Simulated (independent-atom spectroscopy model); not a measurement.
## MgMnInS₄: microprobe k-ratios

Material: MgMnInS₄, density 3.588 g/cm³ (from a DFT-relaxed cell). k-ratios are calculated against notional pure-element standards by Monte Carlo with 8000 tracks; absorption is included, secondary fluorescence is not, and H to Be give no line.

Beam 10 keV at normal incidence, take-off angle 40°.

```
 line  mass share (%)  k-ratio  k / mass fraction  escaping fraction  mean depth (nm)
Mg Kα             7.5   0.0638               0.85               0.68              250
Mn Kα            17.0    0.163               0.96               0.98              140
In Lα            35.6    0.290               0.81               0.93              200
 S Kα            39.8    0.417               1.05               0.91              220
```

Run: 0.37 s of CPU time on 1 thread of Intel(R) Xeon(R) Processor @ 2.60GHz (shared host), peak memory 0.87 GiB. The time includes the standards where they had not yet been cached.
